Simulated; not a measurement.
EuZn2P2:
```
CELL_PARAMETERS angstrom
      4.05901     0.00000     0.00000
     -2.02951     3.51521     0.00000
      0.00000     0.00000     6.89114
ATOMIC_POSITIONS crystal
  Eu 0.00000 0.00000 0.00000
  Zn 0.66667 0.33333 0.36661
  Zn 0.33333 0.66667 0.63339
  P  0.66667 0.33333 0.73061
  P  0.33333 0.66667 0.26939
```
The run started spin-polarised and ended ferromagnetic.

Relaxed with r²SCAN. Special points in fractions of this cell's reciprocal vectors: Γ (0.000, 0.000, 0.000); M (0.500, 0.000, 0.000); K (0.333, 0.333, 0.000); A (0.000, 0.000, 0.500); L (0.500, 0.000, 0.500); H (0.333, 0.333, 0.500).

### Question
List the band energies nearest the Fermi level at these points for plane-wave PAW r²SCAN.

### Answer
In eV from the Fermi level; about four levels below and three above (degenerate sets whole), none deeper than 8.9 eV; points with the same levels are listed once.

| k | below | above |
|---|---|---|
| Γ ↑ | -0.35 -0.35 -0.26 -0.08 | 0.18 0.18 0.81 |
| M ↑ | -0.33 -0.33 -0.23 -0.19 -0.13 | 2.30 2.79 4.27 |
| K ↑ | -0.35 -0.35 -0.32 -0.32 -0.24 | 2.71 2.71 2.76 |
| A ↑ | -0.32 -0.26 -0.10 -0.10 | 0.24 1.80 1.80 |
| L ↑ | -0.31 -0.18 -0.08 -0.08 | 1.40 2.11 2.52 |
| H ↑ | -0.34 -0.34 -0.32 -0.32 -0.25 | 1.52 1.52 3.54 |
| Γ ↓ | -2.31 -2.31 -0.95 -0.93 -0.93 | 0.40 1.40 1.78 |
| M ↓ | -3.44 -3.30 -3.12 -2.47 | 0.21 2.70 2.82 |
| K ↓ | -5.28 -2.99 -2.99 -2.86 | 2.90 3.04 3.04 |
| A ↓ | -1.82 -1.82 -1.69 -1.69 | 0.41 1.73 2.40 2.40 |
| L ↓ | -3.75 -3.66 -1.93 -1.82 | 0.46 1.26 2.48 |
| H ↓ | -4.74 -3.67 -2.90 -2.90 | 1.93 1.93 4.08 |

Space group P-3m1. The first step of the workflow began from a Materials Project structure, measured or hypothetical; the Crystallography Open Database copy checked does not list it. Its standing as an ambient phase is unchecked. The r²SCAN relaxation kept the symmetry of its start; whether a distortion lowers the energy is not shown. The final state is ferromagnetic, the only order run, not a proven ground state. The cell computed holds one magnetic atom, so no antiferromagnetic order was within reach. Caveat: open 4f shells can settle in a state that is not the lowest. Other orbital occupations within this spin state were not tried. No Hubbard U is applied. Scalar-relativistic: spin–orbit coupling is off unless named, which matters more the heavier the elements.

Potentials: the later of the program's two PAW sets.
